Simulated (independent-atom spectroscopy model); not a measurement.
**Electron backscattering and penetration of Ba₂MgB₆O₁₂**

Material: Ba₂MgB₆O₁₂, density 3.666 g/cm³ (from a DFT-relaxed cell). Simulated by single-scattering Monte Carlo in a thick homogeneous target (6000 tracks per energy, so values carry statistical noise): Dirac partial-wave elastic cross sections of free atoms and continuous slowing down by the Joy-Luo formula, without straggling or secondary electrons. Tracks are followed down to 3 % of the beam energy or 100 eV, whichever is larger.

Beam tilt 70° from the normal.

| beam (keV) | backscatter coefficient | mean exit energy / beam energy | depth holding 99 % of tracks (nm) | median deposition depth (nm) | radius holding 90 % of exits (nm) |
| --- | --- | --- | --- | --- | --- |
| 10 | 0.53 | 0.78 | 670 | 160 | 450 |
| 30 | 0.57 | 0.81 | 4300 | 1100 | 2700 |
| 50 | 0.57 | 0.81 | 10000 | 2500 | 6200 |

Run: 1.8 s of CPU time on 1 thread of Intel(R) Xeon(R) Processor @ 2.60GHz (shared host), peak memory 0.87 GiB.
